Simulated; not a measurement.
Geometry optimisation: input, command and trajectory.

```yaml
crystal:
  lattice:
    - [2.9626499263, 0.0, 0.0]
    - [-1.4813249631, 2.5657300987, 0.0]
    - [0.0, 0.0, 17.7565792443]
  atoms:
    - { symbol: Re, position: [0.3333333333, 0.6666666667, 0.25] }
    - { symbol: Re, position: [0.6666666667, 0.3333333333, 0.75] }
    - { symbol: Tl, position: [0.3333333333, 0.6666666667, 0.6062013272] }
    - { symbol: Tl, position: [0.6666666667, 0.3333333333, 0.1062013272] }
    - { symbol: Tl, position: [0.3333333333, 0.6666666667, 0.8937986728] }
    - { symbol: Tl, position: [0.6666666667, 0.3333333333, 0.3937986728] }
basis:
  ecutwfc: 420
kpoints:
  mp_grid: { grid: [12, 12, 2] }
hamiltonian:
  xc: pbesol
scf:
  occupations: { method: gaussian, width: 0.1 }
output:
  forces: true
  stress: true
  eigenvalues: true
  write_density: true
  write_potential: true
  elf: true
  volumetric_format: npy
relax:
  adjacent_minimum: "off"
  f_tol: 0.01
  max_steps: 60
  cell: { stress_tol: 0.1 }
```

```bash
dft run input.yaml --threads 1 --pin off --max-ram 2560MiB --backend cpu --events-out ev --progress --plain --runs-dir out
```

The calculation used an electronic-structure code, DFT PBEsol, scalar-relativistic, plane waves, PAW.

Of 4 frames 3 are shown, positions in Å and forces in eV/Å; the SCF threshold varies from step to step. Steps run on the plane waves of an earlier cell, with a Pulay correction in the pressure. The basis is chosen afresh for the last frame, the zero of the energies, and at times for earlier ones too; energy and pressure can step there, also at an unchanged geometry. Where two frames share a geometry here, they differ by under 2 meV/atom and 0.3 GPa. The mark taken_back stands on steps that the optimiser undid.

```xyz
6
Lattice="2.9627 0.0000 0.0000 -1.4813 2.5657 0.0000 0.0000 0.0000 17.7566" Properties=species:S:1:pos:R:3:forces:R:3 pbc="T T T" step=1 free_energy_over_end_meV_per_atom=0.46 pressure_GPa=-0.13
Re    0.0000    1.7105    4.4391    0.0000    0.0000    0.0000
Re    1.4813    0.8552   13.3174    0.0000    0.0000    0.0000
Tl    0.0000    1.7105   10.7641    0.0000    0.0000   -0.0496
Tl    1.4813    0.8552    1.8858    0.0000    0.0000   -0.0496
Tl    0.0000    1.7105   15.8708    0.0000    0.0000    0.0496
Tl    1.4813    0.8552    6.9925    0.0000    0.0000    0.0496
6
Lattice="2.9482 0.0000 0.0000 -1.4741 2.5532 0.0000 0.0000 0.0000 17.7367" Properties=species:S:1:pos:R:3:forces:R:3 pbc="T T T" step=2 free_energy_over_end_meV_per_atom=0.50 pressure_GPa=0.17 taken_back
Re    0.0000    1.7021    4.4342    0.0000    0.0000    0.0000
Re    1.4741    0.8511   13.3025    0.0000    0.0000    0.0000
Tl    0.0000    1.7021   10.7107    0.0000    0.0000    0.0604
Tl    1.4741    0.8511    1.8424    0.0000    0.0000    0.0604
Tl    0.0000    1.7021   15.8943    0.0000    0.0000   -0.0604
Tl    1.4741    0.8511    7.0260    0.0000    0.0000   -0.0604
6
Lattice="2.9557 0.0000 0.0000 -1.4779 2.5597 0.0000 0.0000 0.0000 17.7738" Properties=species:S:1:pos:R:3:forces:R:3 pbc="T T T" step=4 free_energy_over_end_meV_per_atom=0.00 pressure_GPa=-0.01
Re    0.0000    1.7065    4.4435    0.0000    0.0000    0.0000
Re    1.4779    0.8532   13.3304    0.0000    0.0000    0.0000
Tl    0.0000    1.7065   10.7590    0.0000    0.0000   -0.0012
Tl    1.4779    0.8532    1.8721    0.0000    0.0000   -0.0012
Tl    0.0000    1.7065   15.9017    0.0000    0.0000    0.0012
Tl    1.4779    0.8532    7.0148    0.0000    0.0000    0.0012
```

Time: 58 s on 1 thread of Arm Neoverse V2, on a shared host, peak memory 0.5 GiB.

Spin–orbit coupling is left out, which can shift energies with elements as heavy as these.